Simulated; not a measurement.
Computed properties of AlSiCN

AlSiCN:
```yaml
crystal:
  lattice:
    - [1.55731, 0.89911, 5.07451]
    - [-1.55731, 0.89911, 5.07451]
    - [0.00000, -1.79822, 5.07451]
  atoms:
    - { symbol: Al, position: [0.99508, 0.99508, 0.99508] }
    - { symbol: N, position: [0.12719, 0.12719, 0.12719] }
    - { symbol: Si, position: [0.50667, 0.50667, 0.50667] }
    - { symbol: C, position: [0.62109, 0.62109, 0.62109] }
```

Space group R3m (No. 160); conventional cell a = b = 3.1146 Å, c = 15.2235 Å, α = β = 90.00°, γ = 120.00°.

Method: plane-wave PAW PBEsol. The cell and atoms are relaxed at this level. Other levels are named where they apply.

**Cell and energy**

| Property | Result |
|---|---|
| Volume per atom | 10.66 Å³ |
| Density | 3.16 g/cm³ |
| Formation energy from the elements (no fitted shifts) | -38 kJ/mol of atoms |

**Electronic structure**

| Item | Value |
|---|---|
| Electronic character | metallic (no gap) |
| Density of states at the Fermi level | 0.03 states/eV per atom (mean over ±0.08 eV) |

**Mechanics**

| Property | Value |
|---|---|
| Bulk modulus (Birch–Murnaghan fit) | 185 GPa |
| Pressure derivative B′ | 4.1 |

**Phonons**

| Quantity | Value |
|---|---|
| Highest zone-centre frequency | 952 cm⁻¹ |
| Zone-centre stability | no imaginary mode at Γ |

The start of the workflow was typed in or built on a structure type; neither database checked (COD, Materials Project) lists it. Whether it is the stable phase at ambient conditions was not checked. The PBEsol relaxation kept the symmetry of its start. A small band overlap can be real or an error of a semilocal functional. As this level gives no gap, phonon frequencies hold no LO–TO term and depend on the k-mesh and smearing (Fermi–Dirac, 0.1 eV here). The references are the lowest solids computed at this level, not always the standard phases (solids in place of the gases).

Potentials: the later of the program's two PAW sets.
